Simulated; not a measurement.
## Property card for Sr2ZrTiO6

Sr$_{2}$ZrTiO$_{6}$:
```yaml
crystal:
  lattice:
    - [4.03105, 0.00000, 0.00000]
    - [0.00000, 4.03105, 0.00000]
    - [0.00000, 0.00000, 7.99493]
  atoms:
    - { symbol: Sr, position: [0.00000, 0.00000, 0.76418] }
    - { symbol: O, position: [0.50000, 0.50000, 0.76172] }
    - { symbol: Ti, position: [0.50000, 0.50000, 0.00000] }
    - { symbol: O, position: [0.50000, 0.00000, 0.00000] }
    - { symbol: O, position: [0.00000, 0.50000, 0.00000] }
    - { symbol: Sr, position: [0.00000, 0.00000, 0.23582] }
    - { symbol: O, position: [0.50000, 0.50000, 0.23828] }
    - { symbol: Zr, position: [0.50000, 0.50000, 0.50000] }
    - { symbol: O, position: [0.50000, 0.00000, 0.50000] }
    - { symbol: O, position: [0.00000, 0.50000, 0.50000] }
```

Space group P4/mmm (No. 123); conventional cell a = b = 4.0310 Å, c = 7.9949 Å, α = β = γ = 90.00°.

Method: plane-wave PAW PBEsol. Geometry: relaxed at this level of theory. Other levels are named where they apply.

### Cell and energy

```yaml
volume_per_atom: 12.99 Å³
density: 5.24 g/cm³
Formation energy from the elements (no fitted shifts): -3.22 eV/atom
```

### Electronic structure

```yaml
band_gap: 1.84 eV (indirect)
valence_band_maximum: at M
conduction_band_minimum: at Γ
smallest_direct_gap_on_the_standard_path: 2.09 eV
electron_effective_mass: 0.44 along x (mₑ)
Electron effective mass with spin–orbit coupling: 0.44 along x (mₑ)
hole_effective_mass: 0.92, 0.92, 25 mₑ (principal values)
Hole effective mass with spin–orbit coupling: 0.93, 0.93, 13 mₑ (principal values)
HSE06 gap on the PBEsol cell: 3.35 eV
Gap with spin–orbit coupling: 1.84 eV
```

### Magnetism

```yaml
magnetic_order: non-magnetic (starting moments vanished)
```

### Mechanics

```yaml
Bulk modulus (Birch–Murnaghan fit): 171 GPa
Pressure derivative B′: 4.4
Elastic constants (relaxed ions, GPa): C11 = 342, C12 = 85.7, C13 = 85.0, C33 = 347, C44 = 87.8, C66 = 88.9
mechanical_stability: stable (all eigenvalues of C positive)
hill_bulk_and_shear_moduli: 171 and 103 GPa
Young's modulus: 257 GPa
Poisson's ratio: 0.25
debye_temperature_from_the_elastic_constants: 622 K
```

### Dielectric response

```yaml
Electronic dielectric constant ε∞ (DFPT): 5.35 (xx = yy), 5.32 (zz)
Born charges (a third of the trace): Sr +2.55, O -3.06 to -3.01, Ti +6.73, Zr +6.40 e
```

### Phonons

```yaml
Highest zone-centre frequency (without LO–TO term): 774 cm⁻¹
zone_centre_stability: unstable, softest mode 212i cm⁻¹
```

The start of the workflow was typed in or built on a structure type; neither database checked (COD, Materials Project) lists it. Whether it is the stable phase at ambient conditions was not checked. Symmetry was held in the PBEsol relaxation. The workflow began spin-polarised and lost its moments. The references are the lowest solids computed at this level, not always the standard phases (solids in place of the gases). Scalar-relativistic: spin–orbit coupling is off unless named, which matters more the heavier the elements.

Potentials: the earlier of the program's two PAW sets. The files were generated under PBE; for other functionals the program regenerates the frozen cores, and for LDA and PBEsol the local potential too.
